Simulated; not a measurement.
SiO₂ (rutile), relaxed and computed with several functionals (plane waves, PAW).

| functional | a (Å) | c (Å) | V (Å³/atom) | gap (eV) | B₀ by P(V) fit (GPa) |
|---|---|---|---|---|---|
| HSE06 | 4.180 | 2.662 | 7.75 | 7.77 | 297 |
| PBEsol | 4.195 | 2.678 | 7.85 | 5.35 | 278 |
| r²SCAN | 4.185 | 2.669 | 7.79 | 6.51 | 296 |
| LDA | 4.155 | 2.661 | 7.66 | 5.81 | 302 |
| PBE | 4.236 | 2.690 | 8.05 | 5.04 | 251 |

Not the usual ambient phase: SiO2, rutile. All cells were relaxed under the symmetry of their starts (and spin orders); stability against distortions was not tested throughout.

Potentials: the later of the program's two PAW sets.

The program is a plane-wave DFT code.
